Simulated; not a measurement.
## CrB-type PaIn

The computed numbers are results of PBE, scalar-relativistic (collinear spin) in a plane-wave PAW code at 420 eV, Γ-centred 12×12×8 mesh, 0.05 eV Gaussian smearing. The datasets are the program's generated set soft_2.

```yaml
crystal:
  lattice:
    - [1.59098, -6.47384, 0.00000]
    - [1.59098, 6.47384, 0.00000]
    - [0.00000, 0.00000, 4.91129]
  atoms:
    - { symbol: Pa, position: [0.81134, 0.18866, 0.25000] }
    - { symbol: Pa, position: [0.18866, 0.81134, 0.75000] }
    - { symbol: In, position: [0.56163, 0.43837, 0.25000] }
    - { symbol: In, position: [0.43837, 0.56163, 0.75000] }
```

The start was a prototype's sites filled with these elements, not a measured cell.

Magnetic state: non-magnetic, site spin moments none.

Path: Γ–Y–C0 | Σ0–Γ–Z–A0 | E0–T–Y | Γ–S–R–Z–T, with Γ = (0.000, 0.000, 0.000), Y = (-0.500, 0.500, 0.000), C0 = (-0.265, 0.735, 0.000), Σ0 = (0.265, 0.265, 0.000), Z = (0.000, 0.000, 0.500), A0 = (0.265, 0.265, 0.500), E0 = (-0.265, 0.735, 0.500), T = (-0.500, 0.500, 0.500), S = (0.000, 0.500, 0.000), R = (0.000, 0.500, 0.500) in reciprocal vectors of the calculation's cell.

Is it a metal or an insulator, and if it has a gap, where are the band edges on this path?

A metal: bands cross the Fermi level.

Bands as a text map, energy in eV from the Fermi level (dashes), each leg drawn with the same width, + spin up, o spin down, # both:
```
  2.86 |##     # #####   ###  #   ##             ## ###### #   #        
  2.57 |  #    #  #    #            ####                   ###          
  2.29 |##      ## #### ### ##  ####   ##    #   ### ######  ###        
  2.00 |##########    ## #######    #### # ######## #########   ####    
  1.71 |#######  #####################  # ##############################
  1.43 |############## #####  ##### ####################################
  1.14 |####################### ################################   #####
  0.86 |######### #### ############   # ###################  # #########
  0.57 |###########################    ################       ##########
  0.29 | ###### ##### ###  ######################     ##################
  0.00 |#########-#####-######-#----###-----##-######-#########-###-----
 -0.29 |   ##############  ## # ###   ## ########  # #   ##### #   #####
 -0.57 |###      #   # # ##        ### ##     #  ## ########   #        
 -0.86 | #      #  ## #    #  ####      #    #     # #          ###     
 -1.14 |  #    #  #     #   ##        #     #       ##        #    #    
 -1.43 |   #   # ####  #      #   #            #   #     ##         #   
 -1.71 |    ###  #   ###     #   #####   ###    #     ###  # #       ###
 -2.00 |              ###   #               ##     ## #  ### ###        
 -2.29 |#########  ###   #####  #  #          #####  ####   #           
 -2.57 | #      ###         ###     ## #       #         ###    #       
 -2.86 |  # ####  ###         ##      # #  ######    #### #      ####   
 -3.14 |   #      #  ##                  ##              #           ###
 -3.43 |           ##                      #  #                         
 -3.71 |             ##                              #####              
 -4.00 |         #                          #             #             
 -4.29 |               #                     #             #            
 -4.57 |                            ##              #       #           
 -4.86 |        #       #          #               #       #            
        Γ    Y     CΣ     Γ    Z    AE    T     YΓ     S    R    Z     T
```

These numbers lack spin–orbit coupling. The run wasn't fully tested for a lower electronic state. The starting moments died out; a magnetic state reached from other starts isn't excluded.

The run behind this (4 atoms in its input, 2 SCF iterations) took 1.9 min of wall time on 2 threads (processor not recorded). The program was a development build.
